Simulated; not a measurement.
Relaxed ScSi (space group Cmcm):

```xyz
4
Lattice="1.9543 -4.8663 0.0000 1.9543 4.8663 0.0000 0.0000 0.0000 3.6107" Properties=species:S:1:pos:R:3 pbc="T T T"
Sc     1.9543     3.5149     2.7080
Sc     1.9543    -3.5149     0.9027
Si     1.9543     0.7956     2.7080
Si     1.9543    -0.7956     0.9027
```

A phonon eigenvector at Γ is frozen into this cell: atom i moves by Q times the vector below, so Q is the largest atomic displacement, in Å. The cell is held.

```tsv
atom	x	y	z
Sc1	-0.660	0.000	0.000
Sc2	0.660	0.000	0.000
Si3	-1.000	0.000	0.000
Si4	1.000	0.000	0.000
```

The numbers are results of LDA (plane waves to 420 eV, PAW, scalar-relativistic), not measurements. k mesh 13×13×13 (Γ-centred), Fermi-Dirac smearing 0.05 eV. E stands for the smeared free energy. With partly filled bands, energies and forces of such displacements shift with the k mesh and the smearing. ScSi is run without spin polarisation. ScSi was relaxed with its symmetry unable to fall. This structure of ScSi comes from the Materials Project and wasn't matched to a measured cell, so whether it has been observed is unchecked. The zero of ΔE is the undisplaced structure.

```json
[
 {"Q (Å)": "-0.280", "ΔE (meV/cell)": "1581"},
 {"Q (Å)": "-0.187", "ΔE (meV/cell)": "690"},
 {"Q (Å)": "-0.093", "ΔE (meV/cell)": "169"},
 {"Q (Å)": "0.000", "ΔE (meV/cell)": "0"},
 {"Q (Å)": "0.093", "ΔE (meV/cell)": "169"},
 {"Q (Å)": "0.187", "ΔE (meV/cell)": "690"},
 {"Q (Å)": "0.280", "ΔE (meV/cell)": "1581"}
]
```

### Question
Which DFPT wavenumber at Γ belongs to this mode?
(A) 331 cm⁻¹
(B) 391 cm⁻¹
(C) 193 cm⁻¹

### Answer
A, 331 cm⁻¹. The curvature of the scan gives 331 cm⁻¹

(A displaced cell: forces are minus the slopes of the energy, force constants its curvatures, and phonons follow from these.)
